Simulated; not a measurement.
Polymorphs of Ag$_{2}$S, each relaxed with LDA in a plane-wave PAW code:

A: P2_12_12
a = 5.045 Å, b = 5.355 Å, c = 4.119 Å, α = β = γ = 90.00°

| atom | site | symmetry | x | y | z |
|---|---|---|---|---|---|
| Ag | 4c | 1 | 0.2601 | 0.1576 | 0.1077 |
| S | 2a | ..2 | 0.0000 | 0.0000 | 0.6387 |

B: Cmce
a = 4.6259 Å, b = 7.3245 Å, c = 6.0420 Å, α = β = γ = 90.00°

```tsv
atom	site	symmetry	x	y	z
Ag	8f	m..	0.0000	0.3312	0.1136
S	4a	2/m..	0.0000	0.0000	0.0000
```

C: Pc
a = 3.9549 Å, b = 6.4008 Å, c = 5.7060 Å, α = γ = 90.00°, β = 129.91°

```tsv
atom	site	symmetry	x	y	z
Ag	2a	1	0.1875	0.3975	0.4583
Ag	2a	1	0.1994	0.0450	0.7811
S	2a	1	0.8631	0.7362	0.4480
```

### Question
Rank these by energy per atom at 0 K (lowest first), as LDA gives it.

### Answer
A (+0 meV/atom), C (+26 meV/atom), B (+41 meV/atom)

### Question
Give each one's gap.

### Answer
A 0.22 eV; B no gap; C 0.02 eV.

Standing as an ambient phase not checked: A; B; C. Unstable at this level: B. C has one weakly imaginary mode at Γ (13i cm⁻¹), so it may distort too. All cells were relaxed under the symmetry of their starts (and spin orders); stability against distortions was not tested throughout. Rows with no word on spin ran without spin polarisation. Spin–orbit coupling is left out wherever it is not named.

Energies hold the estimated change up to a 700 eV cutoff; steps of a few meV lie near the error of the meshes.

Potentials: the later of the program's two PAW sets.
